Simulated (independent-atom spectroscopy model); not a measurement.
## X-ray reflectivity of GaAs / Si

Calculated: specular X-ray reflectivity by Parratt recursion with Névot-Croce roughness and Henke factors; no beam divergence or background; θ is the grazing angle of incidence, not 2θ. Photon energy 8047.8 eV; layers from the top.

```tsv
layer	density (g/cm³)	thickness (nm)	roughness of its top (nm)
GaAs	4.76	5.65	0.74
Si	2.33	substrate	0.38
```

| θ (°) | log₁₀ R |
| --- | --- |
| 0.1 | -0.01 |
| 0.15 | -0.02 |
| 0.2 | -0.03 |
| 0.25 | -0.43 |
| 0.3 | -0.74 |
| 0.35 | -1.00 |
| 0.4 | -1.23 |
| 0.45 | -1.47 |
| 0.5 | -1.71 |
| 0.55 | -1.97 |
| 0.6 | -2.25 |
| 0.65 | -2.56 |
| 0.7 | -2.91 |
| 0.75 | -3.32 |
| 0.8 | -3.77 |
| 0.85 | -4.04 |
| 0.9 | -3.94 |
| 0.95 | -3.78 |
| 1 | -3.69 |
| 1.05 | -3.66 |
| 1.1 | -3.67 |
| 1.15 | -3.73 |
| 1.2 | -3.82 |
| 1.25 | -3.94 |
| 1.3 | -4.10 |
| 1.35 | -4.31 |
| 1.4 | -4.56 |
| 1.45 | -4.89 |
| 1.5 | -5.35 |
| 1.55 | -6.10 |
| 1.6 | -6.77 |
| 1.65 | -5.94 |
| 1.7 | -5.57 |
| 1.75 | -5.39 |
| 1.8 | -5.31 |
| 1.85 | -5.28 |
| 1.9 | -5.31 |
| 1.95 | -5.36 |
| 2 | -5.46 |
| 2.05 | -5.58 |

The reflectivity stays below one half from 0.25° on. Away from its ends the grid shows 2 minima deeper than 0.02 in log₁₀ R, and log₁₀ R is -5.6 at 2.05°.
